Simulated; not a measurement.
**AcP in the zincblende structure**

The computed numbers are results of PBEsol, scalar-relativistic (no spin polarisation) in a plane-wave PAW code at 600 eV, 6×6×6 k-mesh, Gaussian smearing of 0.05 eV; PAW files: the program's generated set soft_2.

```
CELL_PARAMETERS angstrom
0.00000 3.39334 3.39334
3.39334 0.00000 3.39334
3.39334 3.39334 0.00000
ATOMIC_POSITIONS crystal
Ac 0.00000 0.00000 0.00000
P 0.25000 0.25000 0.25000
```

The cell came from substitution into a structure type; whether the compound takes it is for experiment to say.

Elastic constants come from the stress of slightly strained cells with relaxed atoms, in GPa, Voigt order xx, yy, zz, yz, xz, xy in the Cartesian frame of the vectors above.

Task: Give the elastic tensor.

Result: 
```
46.8 43.8 43.8  0.0  0.0  0.0
43.8 46.8 43.8  0.0  0.0  0.0
43.8 43.8 46.8  0.0  0.0  0.0
 0.0  0.0  0.0  7.8  0.0  0.0
 0.0  0.0  0.0  0.0  7.8  0.0
 0.0  0.0  0.0  0.0  0.0  7.8
```

Task: Is the crystal mechanically stable, and what are its polycrystalline moduli?

Result: Stable against homogeneous strain: the smallest eigenvalue of the tensor is 2.9 GPa. Hill averages: K = 45 GPa, G = 4.1 GPa, E = 11.8 GPa, ν = 0.46.

For a cubic crystal three numbers say it all: C11 = 46.8, C12 = 43.8, C44 = 7.8 GPa. K = (C11 + 2C12)/3 = 44.8 GPa. The two shear moduli are C44 and C′ = (C11 − C12)/2 = 1.5 GPa, so Zener's ratio C44/C′ is 5.33: the crystal is stiffest along ⟨111⟩ and softest along ⟨100⟩. The Cauchy pressure C12 − C44 is 36 GPa; pair forces would make it zero if every atom sat on a centre of inversion, which isn't so here, so internal relaxation also enters.

The equation of state, an independent route, gives B0 = 45 GPa, against 45 GPa here.

Cost: 18 s on 4 threads of Intel(R) Xeon(R) Platinum 8559C (Emerald Rapids) (shared host), peak memory 0.7 GiB.

 Spin–orbit coupling, which matters for such heavy elements, is left out.
